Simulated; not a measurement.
Relaxed-ion elastic tensor of Rh (bcc (W type), Im-3m) in GPa (Voigt order), the unnamed program at the PBEsol level (PAW); density 12.30 g/cm³, 13.89 Å³ per atom.

```
64.1   372   372   0.0   0.0   0.0
 372  64.1   372   0.0   0.0   0.0
 372   372  64.1   0.0   0.0   0.0
 0.0   0.0   0.0   164   0.0   0.0
 0.0   0.0   0.0   0.0   164   0.0
 0.0   0.0   0.0   0.0   0.0   164
```

Is the crystal mechanically stable?

No: the smallest eigenvalue of C is -308 GPa.

The start of the workflow was typed in or built on a structure type; the Crystallography Open Database copy checked does not list it. It is not the phase usual at ambient conditions (space group No. 225). Symmetry was held in the PBEsol relaxation. At this level the phase is mechanically unstable. No spin polarisation was allowed. As this level gives no gap, shear constants depend on the k-mesh and smearing (Fermi–Dirac, 0.1 eV here). On the denser mesh and wider smearing of the elastic run this cell carries a stress of 0.5 GPa.

Potentials: the earlier of the program's two PAW sets. The files were generated under PBE; for other functionals the program regenerates the frozen cores, and for LDA and PBEsol the local potential too.
